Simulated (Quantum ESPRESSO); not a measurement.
Band energies of Ga₂AsP

```
CELL_PARAMETERS angstrom
      1.96241     1.13300     6.40531
     -1.96241     1.13300     6.40531
      0.00000    -2.26599     6.40531
ATOMIC_POSITIONS crystal
  P  0.37488 0.37488 0.37488
  Ga 0.00250 0.00250 0.00250
  Ga 0.49747 0.49747 0.49747
  As 0.87515 0.87515 0.87515
```

norm-conserving PBE (stringent potentials; Quantum ESPRESSO, 114 Ry, scalar-relativistic); path ΓLB1,BZΓX,QFP1Z,LP; energies in eV from the valence-band maximum.

```csv
k (1/Å),point,band 31,band 32,band 33,band 34,band 35,band 36,band 37,band 38
0.00,Γ,-1.31,-1.31,-0.11,0.00,0.00,1.02,1.28,3.67
0.35,,-3.20,-2.54,-1.72,-0.78,-0.77,2.36,2.72,3.45
0.70,,-5.19,-4.04,-2.29,-2.25,-1.69,2.09,2.62,4.12
0.94,L,-6.21,-3.40,-3.27,-2.37,-1.89,2.01,2.48,4.71
1.06,,-6.21,-3.45,-3.34,-2.46,-2.05,2.36,2.87,4.65
1.42,,-6.37,-4.10,-3.87,-2.43,-2.25,2.91,3.11,5.26
1.54,B1,-6.45,-4.00,-3.73,-2.33,-2.13,2.45,2.62,5.10
1.54,B,-6.45,-4.00,-3.73,-2.33,-2.13,2.45,2.62,5.10
1.65,,-6.40,-3.75,-3.46,-2.26,-2.05,2.20,2.37,4.75
1.98,,-5.25,-2.80,-2.66,-1.97,-1.74,2.59,2.80,3.78
2.32,,-4.06,-1.96,-1.69,-1.04,-0.64,2.31,2.94,3.83
2.54,Z,-3.96,-1.08,-1.08,-0.45,-0.45,1.47,1.96,4.33
2.66,,-3.00,-1.13,-1.13,-0.37,-0.37,1.40,2.01,4.23
3.03,Γ,-1.31,-1.31,-0.11,0.00,0.00,1.02,1.28,3.67
3.43,,-3.40,-2.95,-2.11,-1.39,-0.36,2.53,3.12,3.93
3.73,,-5.11,-3.79,-3.30,-2.96,-1.02,2.93,4.15,4.74
4.03,,-6.31,-4.10,-3.79,-2.84,-1.86,2.44,3.92,4.55
4.13,X,-6.44,-4.14,-3.65,-2.45,-2.10,2.20,3.56,4.29
4.13,Q,-6.44,-4.14,-3.65,-2.45,-2.10,2.20,3.56,4.29
4.23,,-6.50,-4.02,-3.28,-2.38,-2.00,1.98,3.16,4.14
4.53,,-6.68,-2.98,-2.76,-1.47,-1.27,1.44,1.60,1.89
4.63,F,-6.70,-2.81,-2.78,-1.22,-1.18,1.20,1.46,1.69
4.63,P1,-6.54,-2.88,-2.73,-1.94,-1.32,1.51,1.88,2.12
4.72,,-6.25,-2.69,-2.67,-2.16,-1.29,1.44,1.99,2.24
4.98,,-5.03,-2.70,-2.28,-2.24,-0.97,1.79,2.65,3.06
5.24,,-4.12,-2.23,-1.55,-1.49,-0.56,2.37,2.97,3.75
5.50,Z,-3.96,-1.08,-1.08,-0.45,-0.45,1.47,1.96,4.33
5.50,L,-6.21,-3.40,-3.27,-2.37,-1.89,2.01,2.48,4.71
5.83,P,-6.54,-2.88,-2.73,-1.94,-1.32,1.51,1.88,2.12
```

The PBE gap is direct, 1.02 eV at Γ.

Spin-orbit splittings are left out.

Geometry relaxed with PBEsol.

The structure is a Materials Project entry; no match was found in the copy of COD used, and its stability was not checked.
